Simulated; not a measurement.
input.yaml

```yaml
crystal:
  lattice:
    - [4.2933731669, -4.2905904847, 0.0]
    - [4.2933731669, 4.2905904847, 0.0]
    - [-0.0109221621, 0.0, 6.0667544576]
  atoms:
    - { symbol: Ca, position: [0.500945, 0.500945, 0.487376] }
    - { symbol: Tl, position: [0.008227, 0.008227, 0.99386] }
    - { symbol: I, position: [0.498494, 0.000421, 0.483097] }
    - { symbol: I, position: [0.488499, 0.488499, 0.986947] }
    - { symbol: I, position: [0.000421, 0.498494, 0.483097] }
basis:
  ecutwfc: 420
kpoints:
  mp_grid: { grid: [6, 6, 6] }
hamiltonian:
  xc: pbesol
scf:
  occupations: { method: gaussian, width: 0.02 }
output:
  forces: true
  stress: true
  eigenvalues: true
```

Command:
```bash
dft run input.yaml --threads 1 --pin off --max-ram 1331MiB --backend cpu --events-out ev --progress --plain --runs-dir out
```

Method: DFT PBEsol, scalar-relativistic, plane waves, PAW.

Abridged output (iterations and final results):

```
SCF iter   1: F=—  HF=-35391.603120 eV  |F-HF|=—  |Δ(HF+E_count)|=         —  Δρ=1.64e-3  dr2=5.39e-3  ethr=1.77e-3  ⟨swp⟩=12.2  Hψ=16678  notcnv=0  defer=2
SCF iter   2: F=—  HF=-35391.602381 eV  |F-HF|=—  |Δ(HF+E_count)|=   7.38e-4  Δρ=1.08e-3  dr2=3.73e-3  ethr=7.29e-6  ⟨swp⟩=3.0  Hψ=6703  notcnv=0  defer=143
SCF iter   3: F=—  HF=-35391.601991 eV  |F-HF|=—  |Δ(HF+E_count)|=   3.90e-4  Δρ=3.72e-4  dr2=3.60e-4  ethr=5.03e-6  ⟨swp⟩=3.5  Hψ=6115  notcnv=0  defer=75
automatic band count: iteration 3 solves 44 bands in place of 45: the levels show a gap, and the empty bands left out lie too high to hold charge; the band table lists the bands solved (type scf.n_extra_bands for more)
SCF iter   4: F=—  HF=-35391.602113 eV  |F-HF|=—  |Δ(HF+E_count)|=   1.22e-4  Δρ=9.34e-5  dr2=2.79e-5  ethr=4.86e-7  ⟨swp⟩=3.0  Hψ=5467  notcnv=0  defer=75
SCF iter   5: F=—  HF=-35391.602088 eV  |F-HF|=—  |Δ(HF+E_count)|=   2.52e-5  Δρ=2.29e-5  dr2=1.53e-6  ethr=3.77e-8  ⟨swp⟩=2.0  Hψ=4206  notcnv=0  defer=75
SCF iter   6: F=—  HF=-35391.602089 eV  |F-HF|=—  |Δ(HF+E_count)|=   9.23e-7  Δρ=5.92e-6  dr2=1.96e-7  ethr=2.07e-9  ⟨swp⟩=2.1  Hψ=5397  notcnv=0  defer=75
SCF iter   7: F=-35391.602089 eV  HF=-35391.602089 eV  |F-HF|=3.79e-8  |Δ(HF+E_count)|=   1.87e-8  Δρ=3.05e-6  dr2=4.04e-8  ethr=1.35e-10  ⟨swp⟩=9.1  Hψ=12178  notcnv=0
SCF 1 converged in 7 iterations: F = -35391.602089 eV  dr2 = 4.04e-8
SCF converged after 7 iterations
Free energy (F): -35391.602089 eV
Harris-Foulkes:  -35391.602089 eV  (|F-HF|=3.79e-8)
Internal energy: -35391.602089 eV  (E = F + TS)
E sigma→0 (E₀):  -35391.602089 eV
Fermi energy:    4.867234 eV
--- Per-component energies (eV) ---
  E_band       = -1445.043721
  E_kinetic    = 1174.701606
  E_local      = -8704.367645  (includes V_loc(G=0)·N_el)
  E_nonlocal   = 119.664431
  E_hartree    = 4124.683356
  E_xc         = -744.337151
  E_vxc        = -695.009305  (∫ρ·V_xc dr)
  E_paw        = -25063.714543  (= ΣΔE_a)
  E_vpaw       = -1589.394711  (= ΣTr[D̂ρ^β])
  E_aug_tail   = 0.000069  (compensation charges beyond the density's cutoff)
  E_ewald      = -6299.625696
  E_core_change = 1.393486  (= ΣΔE_core)
  E_smearing   =  0.000000  (= −TS)
--- Forces (eV/Å), atoms counted from 1 ---
  atom   1  Ca     0.00374227     0.00000000    -0.00078642
  atom   2  Tl     0.09171897     0.00000000     0.04708713
  atom   3  I     -0.03361030    -0.01410505    -0.01575105
  atom   4  I     -0.02823793     0.00000000    -0.01479692
  atom   5  I     -0.03361030     0.01410505    -0.01575105
--- Stress (GPa, compression-positive) ---
       -0.636653       0.000000       0.000754
        0.000000      -0.614883       0.000000
        0.000754       0.000000      -0.610649
  P = ⅓ Tr σ = -0.6207 GPa (-6.207 kbar)
--- Band table (eV; the first three rows and the last of 68) ---
  k-point 0: bands = ["-39.8109", "-39.8073", "-39.8066", "-39.7900", "-39.7889", "-39.7859", "-39.7855", "-39.7852", "-39.7849", "-39.7527", "-39.7524", "-39.7484", "-39.7484", "-39.7482", "-39.7480", "-35.9940", "-17.1186", "-17.1183", "-17.1182", "-7.8588", "-7.3938", "-7.3923", "-7.1983", "-7.1976", "-7.1972", "-7.1802", "-7.1800", "-1.0349", "1.4061", "1.4086", "1.4111", "2.9416", "2.9450", "2.9458", "3.2046", "3.2129", "3.2144", "7.3013", "7.3043", "7.3073", "7.4910", "7.5060", "7.5285", "8.0157"]
  k-point 1: bands = ["-39.8108", "-39.8073", "-39.8066", "-39.7900", "-39.7889", "-39.7859", "-39.7855", "-39.7852", "-39.7849", "-39.7527", "-39.7524", "-39.7484", "-39.7484", "-39.7482", "-39.7480", "-35.9941", "-17.1196", "-17.1183", "-17.1182", "-7.8252", "-7.4052", "-7.3874", "-7.1985", "-7.1977", "-7.1973", "-7.1843", "-7.1824", "-1.0675", "1.4324", "1.4686", "1.4793", "2.8441", "2.8554", "2.9223", "3.0139", "3.1685", "3.1713", "7.0004", "7.3008", "7.3136", "7.3353", "7.6273", "7.6308", "8.2364"]
  k-point 2: bands = ["-39.8107", "-39.8073", "-39.8066", "-39.7900", "-39.7889", "-39.7860", "-39.7855", "-39.7852", "-39.7849", "-39.7527", "-39.7524", "-39.7484", "-39.7484", "-39.7482", "-39.7480", "-35.9942", "-17.1220", "-17.1183", "-17.1181", "-7.7473", "-7.4387", "-7.3769", "-7.1990", "-7.1979", "-7.1975", "-7.1936", "-7.1867", "-1.1265", "1.4633", "1.6181", "1.6295", "2.5897", "2.5971", "2.7460", "2.8393", "3.1591", "3.1628", "6.3605", "7.1038", "7.1229", "7.3601", "8.1507", "8.1692", "8.3182"]
  k-point 67: bands = ["-39.8106", "-39.8068", "-39.8068", "-39.7899", "-39.7889", "-39.7857", "-39.7857", "-39.7851", "-39.7851", "-39.7527", "-39.7524", "-39.7485", "-39.7484", "-39.7481", "-39.7481", "-35.9951", "-17.1230", "-17.1227", "-17.1226", "-7.4677", "-7.4632", "-7.4624", "-7.1973", "-7.1968", "-7.1707", "-7.1700", "-7.1696", "-1.0462", "0.3208", "1.4603", "1.4625", "1.4687", "2.1813", "2.1854", "3.6251", "3.6279", "3.6319", "7.4228", "7.4249", "7.4296", "9.1033", "9.1223", "9.1244", "9.1727"]
```

The calculation finished and met its thresholds.

Spin–orbit coupling is left out, which can shift energies with elements as heavy as these.

Timing: the PBEsol single point behind this (5 atoms in its input) took 35 s of wall time on one thread (processor not recorded). The program was a development build.
